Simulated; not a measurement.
CuI:
```
CuI
1.0
    4.28802     0.00000     0.00000
   -2.14401     3.71353     0.00000
    0.00000     0.00000     7.05587
Cu I
2 2
Cartesian
  2.14401   1.23784   6.16646
  0.00000   2.47569   2.63852
  2.14401   1.23784   3.53537
  0.00000   2.47569   0.00743
```

Relaxed with PBE. Special points in fractions of this cell's reciprocal vectors: Γ (0.000, 0.000, 0.000); M (0.500, 0.000, 0.000); K (0.333, 0.333, 0.000); A (0.000, 0.000, 0.500); L (0.500, 0.000, 0.500); H (0.333, 0.333, 0.500).

Question: List the band energies nearest the valence-band maximum at these points for PBE (plane waves, PAW).

Answer: In eV from the valence-band maximum; about four levels below and three above (degenerate sets whole), none deeper than 8.9 eV; points with the same levels are listed once.

| k | below | above |
|---|---|---|
| Γ | -0.69 -0.69 -0.07 0.00 0.00 | 1.14 2.03 4.88 4.88 |
| M | -1.54 -1.48 -0.95 -0.68 | 2.69 2.89 4.07 |
| K | -1.52 -1.52 -1.25 -1.25 -1.19 | 3.34 4.32 4.32 |
| A | -0.37 -0.37 -0.37 -0.37 | 2.31 2.31 5.27 5.27 5.27 5.27 |
| L | -1.13 -1.13 -1.11 -1.11 | 2.52 2.52 4.00 4.00 |
| H | -1.50 -1.50 -1.05 -1.05 | 3.24 3.24 5.06 5.06 |

Space group P6_3mc (wurtzite). The workflow started from a Materials Project entry (that database holds measured and hypothetical structures alike); the Crystallography Open Database files this formula in space group No. 186, but the cells were not matched. It is not the phase usual at ambient conditions (space group No. 216). Symmetry was held in the PBE relaxation; whether a distortion lowers the energy is not shown. No spin polarisation was allowed. Scalar-relativistic: spin–orbit coupling is off unless named, which matters more the heavier the elements.

Potentials: the later of the program's two PAW sets.
